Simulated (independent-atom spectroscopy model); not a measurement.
# DyMgAg: ion backscattering

Material: DyMgAg, density 7.044 g/cm³ (from a DFT-relaxed cell). Calculated for a thin film: kinematic factor at the mean atomic weight, Rutherford cross section in the laboratory frame with L'Ecuyer screening, area = atoms × cross section. Energy loss, isotope splitting and nuclear resonances are left out, resolution is ideal, and atoms about as light as the ion give no peak.

Conditions: 2.3 MeV ⁴He ions, scattering angle 165°.

```
energy (keV)  assignment  relative intensity  kinematic factor  cross section (b/sr)
        1196          Mg                 3.2            0.5202                 0.138
        1988          Ag                50.8            0.8642                  2.22
        2088          Dy               100.0            0.9077                  4.36
```
